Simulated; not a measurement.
# Data sheet: Li$_{3}$Sb (DFT)

Li$_{3}$Sb:
```cif
data_Li12Sb4
_chemical_formula_sum 'Li12 Sb4'
_space_group_name_H-M_alt 'Fm-3m'
_space_group_IT_number 225
_space_group_name_Hall '-F 4 2 3'
_cell_length_a 6.54492
_cell_length_b 6.54492
_cell_length_c 6.54492
_cell_angle_alpha 90.000
_cell_angle_beta 90.000
_cell_angle_gamma 90.000
loop_
_atom_site_label
_atom_site_type_symbol
_atom_site_symmetry_multiplicity
_atom_site_Wyckoff_symbol
_atom_site_fract_x
_atom_site_fract_y
_atom_site_fract_z
_atom_site_occupancy
Li1 Li 4 b 0.50000 0.50000 0.50000 1
Li2 Li 8 c 0.25000 0.25000 0.25000 1
Sb1 Sb 4 a 0.00000 0.00000 0.00000 1
```
(The calculation used a cell of 4 atoms; values per cell refer to that cell.)

Space group Fm-3m (No. 225); conventional cell a = 6.545 Å, b = 6.545 Å, c = 6.545 Å, α = 90.00°, β = 90.00°, γ = 90.00°.

Method: the unnamed program at the r²SCAN level (PAW). Geometry: relaxed at this level of theory. Other levels are named where they apply.

**Cell and energy**

```json
{
 "volume_per_atom": "17.52 Å³",
 "density": "3.38 g/cm³",
 "Formation energy from the elements (no fitted shifts)": "-0.73 eV/atom"
}
```

**Electronic structure**

```json
{
 "band_gap": "1.10 eV (indirect)",
 "valence_band_maximum": "on the K–Γ line, 83 % of the way from K",
 "conduction_band_minimum": "at X (3 equivalent valleys)",
 "smallest_direct_gap_on_the_standard_path": "3.01 eV",
 "electron_effective_mass": "0.27, 0.27, 0.75 mₑ (principal values)",
 "Electron effective mass with spin–orbit coupling": "0.27, 0.27, 0.75 mₑ (principal values)",
 "hole_effective_mass": "0.14, 0.36, 4.0 mₑ (principal values)",
 "Hole effective mass with spin–orbit coupling, band 1 of 2 at the edge": "0.29 along [100], 0.71 along [110], 0.94 along [111] (mₑ)",
 "Hole effective mass with spin–orbit coupling, band 2 of 2 at the edge": "0.25 along [100], 0.16 along [110], 0.16 along [111] (mₑ)",
 "HSE06 gap on the r²SCAN cell": "1.19 eV",
 "Gap with spin–orbit coupling": "0.91 eV"
}
```

**Mechanics**

```json
{
  "Bulk modulus (Birch–Murnaghan fit)": "33.7 GPa",
  "Pressure derivative B′": "3.8",
  "Elastic constants (relaxed ions, GPa)": "C11 = 48.7, C12 = 26.1, C44 = 50.5",
  "mechanical_stability": "stable (all eigenvalues of C positive)",
  "hill_bulk_and_shear_moduli": "33.6 and 28.0 GPa",
  "Young's modulus": "65.7 GPa",
  "Poisson's ratio": "0.17",
  "debye_temperature_from_the_elastic_constants": "363 K"
}
```

**Phonons**

```json
{
  "Highest zone-centre frequency (without LO–TO term)": "337 cm⁻¹",
  "zone_centre_stability": "no imaginary mode at Γ"
}
```

**Charges**

```json
{
 "bader_charges": "Li +0.85 to +0.88, Sb -2.58 e"
}
```

The workflow started from a Materials Project entry (that database holds measured and hypothetical structures alike); the Crystallography Open Database files this formula in space group No. 225, but the cells were not matched. Its standing as an ambient phase is unchecked. The cell was relaxed with r²SCAN under the symmetry of its start. The references are the lowest solids computed at this level, not always the standard phases. Spin–orbit coupling is left out wherever it is not named.

Potentials: the later of the program's two PAW sets.
